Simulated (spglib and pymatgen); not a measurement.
LaOF: trigonal, a = 4.0423 Å, b = 4.0423 Å, c = 20.1777 Å, α = 90.00°, β = 90.00°, γ = 120.00°.

### Question
Give the spacings of the planes (1 2 -2) and (-1 0 2) and the angle between them.

### Answer
d(1 2 -2) = 1.312 Å, d(-1 0 2) = 3.307 Å, angle between normals 138.7°; both lie in the zone [201].

### Question
Compute d for (1 3 -2) and (3 -2 1) and their interplanar angle.

### Answer
d(1 3 -2) = 0.966 Å, d(3 -2 1) = 1.320 Å, angle between normals 87.4°; both lie in the zone [-1 -7 -11].

### Question
Give the spacings of the planes (-1 1 3) and (-1 2 0) and the angle between them.

### Answer
d(-1 1 3) = 3.105 Å, d(-1 2 0) = 2.021 Å, angle between normals 39.8°; both lie in the zone [-6 -3 -1].

Coordinates from mp-8111 of the Materials Project (computed, not measured). (spglib and pymatgen; tolerance 0.01 Å.)
